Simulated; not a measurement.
A starting guess for La:

```xyz
4
Lattice="3.7700 0.0000 0.0000 -1.8850 3.2649 0.0000 0.0000 0.0000 12.1300" Properties=species:S:1:pos:R:3 pbc="T T T"
La     0.0000     0.0000     0.0000
La     0.0000     0.0000     6.0650
La     0.0000     2.1766     3.0325
La     1.8850     1.0883     9.0975
```

### Question
What pressure does the unnamed program at the LDA level (PAW) find here?

### Answer
-3.4 GPa.

### Question
Cell and atoms are relaxed under the start's symmetry. What changes?

### Answer
The volume shrinks by 13.5 % and the energy changes by -58 meV/atom; space group P6_3/mmc. Structure at the end of this first relaxation, on a coarse k-mesh:
```xyz
4
Lattice="3.6020 0.0000 0.0000 -1.8010 3.1195 0.0000 0.0000 0.0000 11.4973" Properties=species:S:1:pos:R:3 pbc="T T T"
La     0.0000     0.0000     0.0000
La     0.0000     0.0000     5.7487
La     0.0000     2.0796     2.8743
La     1.8010     1.0398     8.6230
```

The LDA relaxation kept the symmetry of its start. Scalar-relativistic: spin–orbit coupling is off unless named, which matters more the heavier the elements.

Potentials: the earlier of the program's two PAW sets. The files were generated under PBE; for other functionals the program regenerates the frozen cores, and for LDA and PBEsol the local potential too.
